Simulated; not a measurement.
Given:

BaO:
Space group Fm-3m (No. 225); a = b = c = 5.5312 Å, α = β = γ = 90.00°

```csv
atom,site,symmetry,x,y,z
Ba,4a,m-3m,0.0000,0.0000,0.0000
O,4b,m-3m,0.5000,0.5000,0.5000
```
(The calculation used a cell of 2 atoms; values per cell refer to that cell.)

This is the HSE06-relaxed structure.

All from the unnamed program at the HSE06 level (PAW), unless another level is named. Predict the Bader charges.

Ba +1.50, O -1.50 e.

The cell was relaxed with HSE06 under the symmetry of its start. Scalar-relativistic: spin–orbit coupling is off unless named, which matters more the heavier the elements.

Potentials: the later of the program's two PAW sets.
